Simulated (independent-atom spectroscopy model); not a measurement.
**X-ray reflectivity of GaP / SiC**

Simulated: specular X-ray reflectivity by Parratt recursion with Névot-Croce roughness and Henke factors; no beam divergence or background; θ is the grazing angle of incidence, not 2θ. Photon energy 8047.8 eV; layers from the top.

```
layer  density (g/cm³)  thickness (nm)  roughness of its top (nm)
  GaP             3.91            13.1                       0.44
  SiC             3.21       substrate                       0.25
```

(θ (°), log₁₀ R): (0.100, -0.01), (0.150, -0.02), (0.200, -0.03), (0.250, -0.06), (0.300, -0.73), (0.350, -1.25), (0.400, -1.70), (0.450, -2.00), (0.500, -2.17), (0.550, -2.30), (0.600, -2.48), (0.650, -2.70), (0.700, -2.91), (0.750, -3.07), (0.800, -3.15), (0.850, -3.21), (0.900, -3.31), (0.950, -3.46), (1.000, -3.64), (1.050, -3.78), (1.100, -3.85), (1.150, -3.88), (1.200, -3.93), (1.250, -4.03), (1.300, -4.19), (1.350, -4.34), (1.400, -4.45), (1.450, -4.47), (1.500, -4.48), (1.550, -4.54), (1.600, -4.65), (1.650, -4.81), (1.700, -4.96), (1.750, -5.02), (1.800, -5.02), (1.850, -5.03), (1.900, -5.09), (1.950, -5.23), (2.000, -5.41), (2.050, -5.54), (2.100, -5.56), (2.150, -5.53), (2.200, -5.54), (2.250, -5.63), (2.300, -5.80), (2.350, -5.99), (2.400, -6.10), (2.450, -6.07), (2.500, -6.03), (2.550, -6.06), (2.600, -6.18), (2.650, -6.38), (2.700, -6.60), (2.750, -6.65), (2.800, -6.57), (2.850, -6.52), (2.900, -6.57), (2.950, -6.74), (3.000, -7.00), (3.050, -7.23)

The reflectivity stays below one half from 0.3° on. Away from its ends the grid shows 3 minima deeper than 0.02 in log₁₀ R, and log₁₀ R is -7.2 at 3.05°.
